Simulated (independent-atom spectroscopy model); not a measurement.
**X-ray reflectivity of TiSi₂ / InP**

Model calculation of the specular X-ray reflectivity by Parratt recursion with Névot-Croce roughness and Henke factors; no beam divergence or background; θ is the grazing angle of incidence, not 2θ. Photon energy 8047.8 eV; layers from the top.

```tsv
layer	density (g/cm³)	thickness (nm)	roughness of its top (nm)
TiSi₂	3.79	2.3	0.23
InP	4.81	substrate	0.77
```

(θ (°), log₁₀ R): (0.100, -0.02), (0.150, -0.03), (0.200, -0.05), (0.250, -0.09), (0.300, -0.35), (0.350, -1.01), (0.400, -1.42), (0.450, -1.73), (0.500, -1.99), (0.550, -2.22), (0.600, -2.42), (0.650, -2.61), (0.700, -2.77), (0.750, -2.93), (0.800, -3.07), (0.850, -3.19), (0.900, -3.31), (0.950, -3.42), (1.000, -3.52), (1.050, -3.61), (1.100, -3.69), (1.150, -3.77), (1.200, -3.84), (1.250, -3.91), (1.300, -3.98), (1.350, -4.04), (1.400, -4.10), (1.450, -4.16), (1.500, -4.22), (1.550, -4.28), (1.600, -4.33), (1.650, -4.39), (1.700, -4.45), (1.750, -4.51), (1.800, -4.56), (1.850, -4.62), (1.900, -4.67), (1.950, -4.73), (2.000, -4.78), (2.050, -4.84), (2.100, -4.89), (2.150, -4.95), (2.200, -5.00), (2.250, -5.05), (2.300, -5.10), (2.350, -5.15), (2.400, -5.20), (2.450, -5.25), (2.500, -5.30), (2.550, -5.34), (2.600, -5.39), (2.650, -5.44), (2.700, -5.48), (2.750, -5.53), (2.800, -5.57), (2.850, -5.61), (2.900, -5.66), (2.950, -5.70), (3.000, -5.74), (3.050, -5.79)

The reflectivity stays below one half from 0.3° on. Away from its ends the grid shows no minima deeper than 0.02 in log₁₀ R, and log₁₀ R is -5.8 at 3.05°.
